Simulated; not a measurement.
According to the unnamed program at the PBE+D3(BJ) level (PAW), SiS₂ in the orthorhombic phase (Ibam; S on 8j, Si on 4a) relaxes to a = 5.413 Å, b = 9.551 Å, c = 5.527 Å. S has 2 nearest neighbours from 2.14 Å (bent); Si has 4 nearest neighbours from 2.14 Å (tetrahedral). Against the elements it lies at -0.66 eV/atom, with no fitted shifts.

It is gapped at this level: 2.61 eV (indirect). HSE06 on the same cell gives 3.71 eV. The electron mass is 0.69, 0.75, 2.0 mₑ (principal values). The hole mass is 1.1, 1.3, 3.1 mₑ (principal values).

The bulk modulus is 12.0 GPa. Bader charges are S -1.28, Si +2.56 e.

The PBE+D3(BJ) relaxation kept the symmetry of its start. The references are the lowest solids computed at this level, not always the standard phases.

Potentials: the later of the program's two PAW sets.
